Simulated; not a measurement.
SbPt: computed property card

SbPt (NiAs type, P6_3/mmc), a = 4.1873 Å, b = 4.1873 Å, c = 5.5115 Å, α = 90.00°, β = 90.00°, γ = 120.00°.

Space group P6_3/mmc (No. 194), NiAs type; conventional cell a = 4.1873 Å, b = 4.1873 Å, c = 5.5115 Å, α = 90.00°, β = 90.00°, γ = 120.00°.

Method: r²SCAN (plane waves, PAW). Geometry: relaxed at this level of theory. Other levels are named where they apply.

### Cell and energy

Volume per atom: 20.92 Å³
Density: 12.57 g/cm³
Formation energy from the elements (no fitted shifts): -0.43 eV/atom

### Electronic structure

- Electronic character: metallic (no gap)
- Density of states at the Fermi level: 0.43 states/eV per atom (mean over ±0.08 eV)
- Gap with spin–orbit coupling: none (metallic)

### Mechanics

- Bulk modulus (Birch–Murnaghan fit): 135 GPa
- Pressure derivative B′: 5.0

### Charges

* **Bader charges**: Pt -0.70, Sb +0.70 e

The workflow started from an entry of the Crystallography Open Database (COD). Whether it is the stable phase at ambient conditions was not checked. The cell was relaxed with r²SCAN under the symmetry of its start; whether a distortion lowers the energy is not shown. No spin polarisation was allowed. The references are the lowest solids computed at this level, not always the standard phases. Scalar-relativistic: spin–orbit coupling is off unless named, which matters more the heavier the elements.

Potentials: the later of the program's two PAW sets.
